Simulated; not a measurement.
BaS (rock salt), relaxed and computed with several functionals (plane waves, PAW).

| functional | a (Å) | gap (eV) | ΔH_f (eV/atom) | B₀ by P(V) fit (GPa) | electron conductivity mass (mₑ) |
|---|---|---|---|---|---|
| r²SCAN | [?] | [?] | [?] | [?] | [?] |
| PBE | 6.429 | 2.23 | -2.13 | 41.7 | 0.45 |
| LDA | 6.271 | 1.91 | -2.19 | 50.8 | 0.41 |

**Question.** Fill in the missing entries.

**Answer.** 
- r²SCAN, a (Å): 6.425
- r²SCAN, gap (eV): 2.58
- r²SCAN, ΔH_f (eV/atom): -2.43
- r²SCAN, B₀ by P(V) fit (GPa): 44.5
- r²SCAN, electron conductivity mass (mₑ): 0.44

All cells were relaxed under the symmetry of their starts (and spin orders); stability against distortions was not tested throughout. Scalar-relativistic: spin–orbit coupling is off unless named, which matters more the heavier the elements.

Potentials: the later of the program's two PAW sets.

The program is a plane-wave DFT code.

Formation energies count from the lowest solids of the elements computed at the same level, not from gases.
